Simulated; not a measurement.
Rb2MnF5 in space group P4/mmm (No. 123; Rb on 2e, Mn on 1a, F on 1b, F on 4j) at seven volumes, DFT-r²SCAN with PAW potentials, shape and atoms relaxed at each. One row is withheld.

```
V (Å³/atom)  P (GPa)  gap on the k-mesh (eV)
-----------  -------  ----------------------
17.132          2.66                    1.70
17.697          1.61                    1.69
18.261          0.74                    1.69
18.826          0.00                    1.67
19.391         -0.60                    1.66
19.956             ?                       ?
20.520         -1.59                    1.66
```

Problem. Fit the shown pressures and predict the withheld one.

Solution. P = (3/2)B₀(x^(7/2) − x^(5/2))[1 + (3/4)(B′ − 4)(x − 1)] with x = (V₀/V)^(2/3). Least squares on the six rows gives V₀ = 18.831 Å³/atom, B₀ = 22.5 GPa, B′ = 4.66. At V = 19.956, x = 0.9621 and P = -1.14 GPa. The run itself gave -1.14 GPa.

Problem. Do the same for the gap.

Solution. A parabola in y = ln(V/V₀) gives E_g = 1.67 + (-0.2)y + (1)y² eV; at y = 0.0580 that is 1.66 eV. The run gave 1.66 eV.

The first step of the workflow began from a Materials Project structure, measured or hypothetical; the Crystallography Open Database copy checked does not list it. Whether it is the stable phase at ambient conditions was not checked. Symmetry was held in the r²SCAN relaxation, as lowered by the spin order; whether a distortion lowers the energy is not shown. Spin order of the final state: antiferromagnetic, chosen from 5 collinear starts compared on coarse meshes (ties went to the first, and starts can fall back to one state), not a proven ground state. Other orbital occupations within this spin state were not tried. No Hubbard U is applied. Scalar-relativistic: spin–orbit coupling is off unless named, which matters more the heavier the elements.

Potentials: the later of the program's two PAW sets.
